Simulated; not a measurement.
With DFT-HSE06 with PAW potentials, LaCl$_{3}$ in the hexagonal phase (P6_3/m; La on 2c, Cl on 6h) relaxes to a = 7.559 Å, c = 4.372 Å. Cl has 3 nearest neighbours from 2.95 Å (trigonal pyramidal).

It is gapped at this level: 5.78 eV (indirect). The valence maximum lies at M and the conduction minimum at Γ.

The bulk modulus is 31.3 GPa. Bader charges are La +2.18, Cl -0.73 e.

The first step of the workflow began from a Materials Project structure, measured or hypothetical; the Crystallography Open Database copy checked does not list it. Its standing as an ambient phase is unchecked. The cell was relaxed with HSE06 under the symmetry of its start; its stability against distortions is not shown here. The hybrid was solved on a coarse mesh, the path and, where they were found, the r²SCAN edge points; its band edges are the extreme levels among these. Spin–orbit coupling is left out wherever it is not named.

Potentials: the later of the program's two PAW sets.
